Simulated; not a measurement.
The relaxed structure here is a generated cell of SiC: the first start was made by placing the elements on the sites of a structure type, and the end was not matched to a known phase here, so it may be hypothetical. Known forms of SiC include space group No. 186, 216.

The end point of a relaxation of SiC. Space group P6₃/mmc (No. 194), NiAs type. Level of theory: PBE (plane waves to 420 eV, PAW, scalar-relativistic).

```cif
data_C2Si2
_chemical_formula_sum 'C2 Si2'
_space_group_name_H-M_alt 'P 1'
_space_group_IT_number 1
_cell_length_a 2.87462
_cell_length_b 2.87462
_cell_length_c 5.08192
_cell_angle_alpha 90.000
_cell_angle_beta 90.000
_cell_angle_gamma 120.000
loop_
_space_group_symop_operation_xyz
  'x, y, z'
loop_
_atom_site_label
_atom_site_type_symbol
_atom_site_fract_x
_atom_site_fract_y
_atom_site_fract_z
_atom_site_occupancy
C1 C 0.00000 0.00000 0.50000 1
C2 C 0.00000 0.00000 0.00000 1
Si1 Si 0.33333 0.66667 0.75000 1
Si2 Si 0.66667 0.33333 0.25000 1
```

For SiC, the volume per atom is 9.09 Å³, the band gap comes out as zero (metallic) and the density of states at the Fermi level is about 0.24 states/eV/atom (0.05 eV Fermi–Dirac broadening, 19×19×9 k-mesh). The shortest distances is C–Si 2.09 Å; C–C 2.54 Å; Si–Si 2.87 Å and the k-mesh is 19×19×9.

No spin polarisation in the result.

The run could not lower the symmetry of its start; a shaken copy of this end point relaxes with PBE to F-43m (No. 216), 1.26 eV/atom lower.
